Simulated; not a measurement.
NbAs: a form to analyse

The cell below is in an arbitrary setting: basis, origin, orientation and order of atoms are not standard.

```
CELL_PARAMETERS angstrom
      0.00000     3.21748     0.00000
      3.21748     0.00000     0.00000
     -3.21748     0.00000    -3.21748
ATOMIC_POSITIONS crystal
  As 0.65537 0.23679 0.67258
  Nb 0.15537 0.23679 0.17258
```

Q: What is the symmetry of this crystal? Give space group, standard cell and sites.

A: Cubic, point group m-3m, Pearson symbol cP2, CsCl type structure; the primitive cell holds 2 atoms. Sites, in one of the equivalent choices of origin:

Space group Pm-3m (No. 221); a = 3.2175 Å, b = 3.2175 Å, c = 3.2175 Å, α = 90.00°, β = 90.00°, γ = 90.00°

```
atom  site  symmetry       x       y       z
----  ----  --------  ------  ------  ------
Nb      1a      m-3m  0.0000  0.0000  0.0000
As      1b      m-3m  0.5000  0.5000  0.5000
```

The structure was relaxed: PBE, not spin-polarised, no dispersion term. This is a model phase: the elements were set into a structure type, and it need not exist. Analysis: spglib and pymatgen, 0.01 Å.
